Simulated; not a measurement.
A starting guess for PbO:

```xyz
4
Lattice="3.9645 0.0000 0.0000 0.0000 3.9645 0.0000 0.0000 0.0000 4.9956" Properties=species:S:1:pos:R:3 pbc="T T T"
Pb     1.9823     0.0000     1.1830
Pb     0.0000     1.9823     3.8126
O      0.0000     0.0000     0.0000
O      1.9823     1.9823     0.0000
```

What pressure and largest force component does DFT-PBE with PAW potentials find here?

5.3 GPa and 0.46 eV/Å.

Cell and atoms are relaxed under the start's symmetry. What changes?

The volume grows by 17.3 % and the energy changes by -29 meV/atom; space group P4/nmm. Structure at the end of this first relaxation, on a coarse k-mesh:
```xyz
4
Lattice="4.0561 0.0000 0.0000 0.0000 4.0561 0.0000 0.0000 0.0000 5.5976" Properties=species:S:1:pos:R:3 pbc="T T T"
Pb     2.0280     0.0000     1.1907
Pb     0.0000     2.0280     4.4069
O      0.0000     0.0000     0.0000
O      2.0280     2.0280     0.0000
```

The PBE relaxation kept the symmetry of its start. A crystal of weakly bound layers computed without a dispersion correction: the cell and the soft elastic constants depend strongly on that. Spin–orbit coupling is left out wherever it is not named.

Potentials: the later of the program's two PAW sets.
